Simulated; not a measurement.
Ge$_{3}$H:
```
CELL_PARAMETERS angstrom
      3.99794     0.00000     0.00000
     -1.99897     3.46232     0.00000
      0.00000     0.00000    47.00000
ATOMIC_POSITIONS crystal
  Ge 0.00000 0.00000 0.42277
  Ge 0.33333 0.66667 0.43940
  Ge 0.33333 0.66667 0.49131
  Ge 0.66667 0.33333 0.50869
  Ge 0.66667 0.33333 0.56060
  Ge 0.00000 0.00000 0.57723
  H  0.00000 0.00000 0.39000
  H  0.00000 0.00000 0.61000
```
Free-standing layer in the xy plane with vacuum along z and no interaction between images.

Relaxed with r²SCAN+D4. 

Task: HSE06 on this cell (PAW) gives a gap of 1.20 eV. What does r²SCAN+D4 give?

Result: 0.83 eV.

Cost on shared cores: the r²SCAN+D4 run (SCF on a 12×12×1 mesh, then bands and DOS) roughly 7 core-minutes, the HSE06 run (SCF on 6×6×1, then a few points) about 30 core-minutes (a rough figure); the tasks are unlike.

Space group P-3m1 (diamond (111) sheet of 3 bilayers). The layer was typed in or built on a layer type; whether it exists free-standing was not checked. The r²SCAN+D4 relaxation kept the symmetry of its start; whether a distortion lowers the energy is not shown. Spin–orbit coupling is left out wherever it is not named.

Potentials: the later of the program's two PAW sets.

The program is a plane-wave DFT code.
